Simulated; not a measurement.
**Fe2Ge: which magnetic state is lowest?**

All numbers below come from DFT PBE, scalar-relativistic, plane waves, PAW.

```
CELL_PARAMETERS angstrom
4.16363 0.00000 0.00000
-2.08182 3.60581 0.00000
0.00000 0.00000 2.62647
ATOMIC_POSITIONS crystal
Fe 0.66667 0.33333 0.50000
Fe 0.33333 0.66667 0.50000
Ge 0.00000 0.00000 0.00000
```

The plane-wave cutoff is 420 eV, the Γ-centred k-mesh is 12×12×16 and the occupation rule is Gaussian smearing, 0.1 eV. The list of starting moments (μB, in atom order) is 4 4 0 and the check for lower electronic states after the SCF is off.

Each order was relaxed in cell and atoms. A propagation vector, in units of the reciprocal vectors, doubles the cell, which takes an equally dense mesh. Site moments are spin moments in atom-centred spheres that scale with the neighbour distance. The states are those that the runs reached from these starts; a lower one can exist.

Starts tried: no spin; ferromagnetic; antiferromagnetic, doubled cell, propagation vector (0, 0, 1/2). Which state comes out lowest, and what are the moments?

The lowest state is antiferromagnetic, reached from the start “antiferromagnetic, doubled cell, propagation vector (0, 0, 1/2)”, with site moments (μB) Fe +2.03 (×2), Fe -2.03 (×2).

| start | ends | energy above lowest (meV/atom) | site moments (μB) | gap on mesh (eV) | volume (Å³/atom) |
| --- | --- | --- | --- | --- | --- |
| no spin | non-magnetic | 143 | none over 0.05 | metal | 11.87 |
| ferromagnetic | ferromagnetic | 19.0 | Fe +2.46 (×2) | metal | 13.16 |
| antiferromagnetic, doubled cell, propagation vector (0, 0, 1/2) | antiferromagnetic | 0.00 | Fe +2.03 (×2), Fe -2.03 (×2) | metal | 12.63 |

Cost: 3 runs of about 5.4 core-minutes in all, on Arm Neoverse V2 (shared hosts).